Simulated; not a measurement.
**Defects and dopants in LaAlZn**

Calculated with a plane-wave PAW code (scalar-relativistic, PAW set soft_2), not measured. The host crystal, relaxed (Kohn–Sham gap 0.00 eV):

```
Al La Zn
1.0
     5.29490   -2.30271    0.00279
     5.29490    2.30271    0.00279
    -5.25371    0.00000    5.45553
Al La Zn
2 2 2
Direct
  0.56433 0.56433 0.40082
  0.43567 0.43567 0.59918
  0.74716 0.74716 0.19940
  0.25284 0.25284 0.80060
  0.06216 0.06216 0.22394
  0.93784 0.93784 0.77606
```

Atoms are relaxed in small periodic supercells at the host's cell. Formation energies are those of the neutral defect, with atoms from and to the elements' standard states and no corrections; they are left out where an element with a U changes, an open 4f shell is known to end too high at times, atoms moved far or the cell holds a carrier in a band. Distances are those to the atoms of the nearest element, out to 1.25 times the shortest (mean and range); atoms of other elements can lie among them. They are left out where the atom moved off its site or the cell is too small to hold the shell. Moments under 0.05 μB aren't shown.

```csv
defect,method,host atoms,formation energy (eV),"nearest element, host → defect (Å)"
Zr on a Zn site,PBEsol,24,?,?
Pb on a Zn site,PBEsol,24,0.28,1 Zn: 2.65 → 2.76
Zn vacancy,PBEsol,24,1.62,1 Zn: 2.65 → 2.73
```

Problem. Fill in the withheld row.

Solution. formation energy (eV): 1.35; nearest element, host → defect (Å): 1 Zn: 2.65 → 2.81.

Among the PBEsol rows the formation energy rises in the order Pb on a Zn site (0.28), Zr on a Zn site (1.35), Zn vacancy (1.62).

Caveats: one start alone; small cells.

Wall times, where recorded: PBEsol single point (3 runs, 24 atoms), 6.9 to 19 s each; PBEsol cell relaxation (3 runs, 6 atoms), 29 to 77 s each; PBEsol relaxation (3 runs, 23 to 24 atoms), 86 s to 4.1 min each. They ran on 8 threads of various AMD EPYC and Arm Neoverse processors. The times give a sense of scale, and aren't a controlled comparison. The machines were shared with other jobs. The program was a development build.
